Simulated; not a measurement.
The end point of a relaxation of Fe. Level of theory: r2SCAN (plane waves to 500 eV, PAW, scalar-relativistic).

```
CELL_PARAMETERS angstrom
      2.53291     0.00000     0.00000
     -1.26646     2.19357     0.00000
      0.00000     0.00000     4.38995
ATOMIC_POSITIONS crystal
  Fe 0.33333 0.66667 0.25000
  Fe 0.66667 0.33333 0.75000
```

### Question
Find the space group and the Wyckoff positions (tolerance 0.01 Å).

### Answer
Space group P6₃/mmc (No. 194); a = 2.5329 Å, b = 2.5329 Å, c = 4.3900 Å, α = 90.00°, β = 90.00°, γ = 120.00°

```csv
atom,site,symmetry,x,y,z
Fe,2c,-6m2,0.3333,0.6667,0.2500
```

This is the hcp (Mg type).

### Question
Give the shortest distances between elements (the closest pairs, up to four, under 3.6 Å).

### Answer
Fe–Fe 2.53 Å.

Volume per atom: 12.20 Å³
Band gap: no gap (metallic)
Density of states at the Fermi level: about 1.0 states/eV/atom (0.05 eV Fermi–Dirac broadening, 21×21×11 k-mesh)
Magnetic moment: net 2.78 μB/atom, ferromagnetic

Spin state reached: ferromagnetic (net 2.78 μB/atom), from parallel starting moments; other spin orders were not run from this start. r2SCAN tends to overstate moments in metals.

The run could not lose the symmetry of its start.

All atoms sit on sites fixed by symmetry, so only the cell could relax.

The relaxed structure has the type that Fe is known to take under pressure; here it was relaxed at zero pressure, from a generated start.
